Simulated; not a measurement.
Relaxed C (space group R-3m):

```
C
1.0
    1.22764     0.70878     3.34924
   -1.22764     0.70878     3.34924
    0.00000    -1.41755     3.34924
C
2
Direct
  0.33335   0.33335   0.33335
  0.66665   0.66665   0.66665
```

Two-dimensional scan of atom 2 (C, nearest neighbour C at 1.418 Å; its periodic images, 2.5 Å or more away, move with it): u runs along (1.000, 0.000, 0.000), v along (0.000, 1.000, 0.000) (Cartesian). Cell and other atoms are fixed.

Computed with r2SCAN+rVV10 (plane waves to 500 eV, PAW, scalar-relativistic). k mesh 13×13×13 (Γ-centred), Fermi-Dirac smearing 0.05 eV. Energies are smeared free energies. Points where atoms come too close for the PAW data are left out (x in tables, blank in figures). This is rhombohedral graphite, a semimetal, so energies and forces can shift with the k mesh and the smearing. C was relaxed with its symmetry unable to fall. The relaxation of C began in C2/m and ended in this group. This is one of several known forms of C; the measured ambient cells at hand have space group No. 194 or 225 or 227. The last digit holds for this mesh only.

Changes of ΔE (meV/cell) from the point u = 0.000 Å, v = 0.000 Å when one coordinate moves alone (two changes are said to add if the coupling is within 5 % of the smaller one, nearly so within 20 %):

```json
[
 {"point": "u = 0.000 Å, v = -0.233 Å", "change": "1821.6"},
 {"point": "u = 0.000 Å, v = -0.117 Å", "change": "418.1"},
 {"point": "u = -0.233 Å, v = 0.000 Å", "change": "1499.4"},
 {"point": "u = -0.117 Å, v = 0.000 Å", "change": "382.8"},
 {"point": "u = 0.117 Å, v = 0.000 Å", "change": "382.8"},
 {"point": "u = 0.233 Å, v = 0.000 Å", "change": "1499.4"},
 {"point": "u = 0.000 Å, v = 0.117 Å", "change": "348.0"},
 {"point": "u = 0.000 Å, v = 0.233 Å", "change": "1215.6"},
 {"point": "u = 0.000 Å, v = 0.350 Å", "change": "2190.0"}
]
```

Problem. Do the two effects add at u = -0.117 Å, v = 0.350 Å? Give the computed change.

Solution. The sum of the single changes is 382.8 + (2190.0) = 2572.8; the calculation gives 2891.5, so the coupling contributes 318.7 (over 20 % of the smaller single change, not additive).

Problem. What is the change at u = 0.233 Å, v = -0.233 Å, where both move, and how far is it from the sum?

Solution. The sum of the single changes is 1499.4 + (1821.6) = 3321.0; the calculation gives 2269.5, so the coupling contributes -1051.5 (over 20 % of the smaller single change, not additive).

Problem. What is the change at u = 0.233 Å, v = -0.117 Å, where both move, and how far is it from the sum?

Solution. The sum of the single changes is 1499.4 + (418.1) = 1917.5; the calculation gives 1452.2, so the coupling contributes -465.3 (over 20 % of the smaller single change, not additive).

(For displaced atoms, the force is minus the slope of the energy, and its curvature is a force constant, which sets phonon frequencies.)
